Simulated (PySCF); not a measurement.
**What different calculations give for Cl3Sn+ (SMILES [Cl][Sn+]([Cl])[Cl])**

**Molecular properties.** Highest occupied level: -13.70 eV (PBE/def2-TZVPD, PySCF) [1]. Highest occupied level: -15.15 eV (PBE0/def2-TZVPD, PySCF) [1]. Mean static polarisability: 76.5 bohr³ (PBE/def2-TZVPD, PySCF) [1]. Mean static polarisability: 73.5 bohr³ (PBE0/def2-TZVPD, PySCF) [1]. Orbital gap: 3.20 eV (PBE/def2-TZVPD, PySCF) [1]. Orbital gap: 5.49 eV (PBE0/def2-TZVPD, PySCF) [1].

[1] gas phase, geometry PBE0-D3(BJ)/def2-SVP.

Each value carries the errors of the level beside it; levels differ from row to row.
